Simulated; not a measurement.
SnC$_{8}$:
Space group Amm2 (No. 38); a = 6.5179 Å, b = 4.8974 Å, c = 8.4825 Å, α = β = γ = 90.00°

| atom | site | symmetry | x | y | z |
|---|---|---|---|---|---|
| C | 2a | mm2 | 0.0000 | 0.0000 | 0.0167 |
| C | 2a | mm2 | 0.0000 | 0.0000 | 0.1833 |
| C | 4d | m.. | 0.0000 | 0.2493 | 0.2670 |
| C | 4d | m.. | 0.0000 | 0.2502 | 0.4334 |
| C | 2a | mm2 | 0.0000 | 0.0000 | 0.5162 |
| C | 2a | mm2 | 0.0000 | 0.0000 | 0.6834 |
| Sn | 2b | mm2 | 0.5000 | 0.5000 | 0.1844 |
(The calculation used a cell of 9 atoms; values per cell refer to that cell.)

Relaxed at zero pressure with the unnamed program at the r²SCAN level (PAW), without spin polarisation and without a dispersion correction. The cell is hypothetical: flat carbon layers stacked along a, with Sn between them. r²SCAN lacks long-range dispersion, so the layer spacing and the pressure needed to change it are those of this level only.

### Question
The volume is lowered by 9 % and shape and atoms relax at that volume. What pressure results, and how do the axes share the change?

### Answer
0.7 GPa; a -9.3 %, b 0.1 %, c 0.2 %; the energy rises by 3 meV/atom.

### Question
Give the new structure.

### Answer

Space group Amm2 (No. 38); a = 5.913 Å, b = 4.902 Å, c = 8.501 Å, α = β = γ = 90.00°

```
atom  site  symmetry       x       y       z
----  ----  --------  ------  ------  ------
C       2a       mm2  0.0000  0.0000  0.0123
C       2a       mm2  0.0000  0.0000  0.1782
C       4d       m..  0.0000  0.2490  0.2623
C       4d       m..  0.0000  0.2500  0.4289
C       2a       mm2  0.0000  0.0000  0.5112
C       2a       mm2  0.0000  0.0000  0.6783
Sn      2b       mm2  0.5000  0.5000  0.2224
```

The space group is kept, but Sn slides along c, away from its place between two carbon atoms of neighbouring layers. No other phase was compared at this pressure.

The start of the workflow was typed in or built on a structure type; neither database checked (COD, Materials Project) lists it. Whether it is the stable phase at ambient conditions was not checked. The cell at zero pressure lies within 0.08 Å of space group P-6m2, so the lower symmetry may be a remainder of the relaxation. The cell was relaxed with r²SCAN under the symmetry of its start; whether a distortion lowers the energy is not shown. The volume moved by 38 % from the start of the relaxation. Its formation energy is positive at this level, so the cell may be metastable or incomplete. Spin–orbit coupling is left out wherever it is not named.

Potentials: the earlier of the program's two PAW sets. The files were generated under PBE; for other functionals the program regenerates the frozen cores, and for LDA and PBEsol the local potential too.
